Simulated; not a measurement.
ScN$_{4}$Si$_{2}$:
```xyz
7
Lattice="2.9868 0.0000 0.0000 -1.4934 2.5867 0.0000 0.0000 0.0000 40.0000" Properties=species:S:1:pos:R:3 pbc="T T F"
N      0.0000     1.7245    16.4684
Si     1.4934     0.8622    16.9637
N      1.4934     0.8622    18.7206
Sc     0.0000     0.0000    20.0000
N      0.0000     1.7245    21.2794
Si     0.0000     1.7245    23.0363
N      1.4934     0.8622    23.5316
```
Free-standing layer in the xy plane with vacuum along z and no interaction between images.

Relaxed with PBE.

Problem. All from PBE in a plane-wave PAW code, unless another level is named. Give the highest zone-centre frequency.

Solution. 891 cm⁻¹.

Problem. And the dynamical stability at Γ?

Solution. no clearly imaginary mode.

Space group P-3m1 (MA2Z4 (octahedral core, outer Z over the far inner Z)-type). The layer was typed in or built on a layer type; whether it exists free-standing was not checked. The cell was relaxed with PBE under the symmetry of its start. The workflow began spin-polarised and lost its moments. The cell computed holds one formula unit, so no antiferromagnetic order between neighbouring cells was within reach. As this level gives no gap, phonon frequencies hold no LO–TO term and depend on the k-mesh and smearing (Fermi–Dirac, 0.1 eV here).

Potentials: the later of the program's two PAW sets.
